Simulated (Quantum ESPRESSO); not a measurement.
```
NaCNO
1.0
    1.83629     1.06019     5.06487
   -1.83629     1.06019     5.06487
    0.00000    -2.12037     5.06487
Na C N O
1 1 1 1
Direct
  0.49476   0.49476   0.49476
  0.99921   0.99921   0.99921
  0.07780   0.07780   0.07780
  0.91822   0.91822   0.91822
```
Geometry: a computed entry of the Materials Project; it was not checked against measured cells. It is NaCNO in R3m; whether this form has been observed was not checked. Stability against distortions was not tested. Forces on the atoms reach 0.43 eV/Å at this level.

With PBE (a modified build of Quantum ESPRESSO; gradients by PAW reconstruction on its ground state; JTH PAW datasets, 30 Ha):

| quantity | PBE |
|---|---|
| Vzz N (a.u.) | -0.148 |
| Vzz O (a.u.) | 1.182 |

Cores are frozen. Against all-electron runs on small test molecules, this scheme's |Vzz| missed by +9 % on C, under 1 % on N, −2 to +6 % on O. Na had no test against all-electron runs.

What does the LDA, on its own JTH datasets and the same geometry, give?


| quantity | LDA | LDA − PBE |
|---|---|---|
| Vzz N (a.u.) | -0.180 | -0.031 |
| Vzz O (a.u.) | 1.124 | -0.058 |
